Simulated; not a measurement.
Task: CdSiP₂ (chalcopyrite, I-42d) is relaxed with r²SCAN in a plane-wave PAW code. What lattice parameters of the conventional cell result?

Result: a = 5.694 Å, c = 10.481 Å.

Task: Give the free coordinates with the occupied sites.

Result: In one choice of origin and axes:

```
atom  site  symmetry       x       y       z
----  ----  --------  ------  ------  ------
Cd      4a      -4..  0.0000  0.0000  0.0000
Si      4b      -4..  0.0000  0.0000  0.5000
P       8d       .2.  0.2500  0.2038  0.3750
```

Task: Is it a metal or does it have a gap at this level?

Result: A gap of 1.60 eV, direct.

The cell was relaxed with r²SCAN under the symmetry of its start. Scalar-relativistic: spin–orbit coupling is off unless named, which matters more the heavier the elements.

Potentials: the later of the program's two PAW sets.
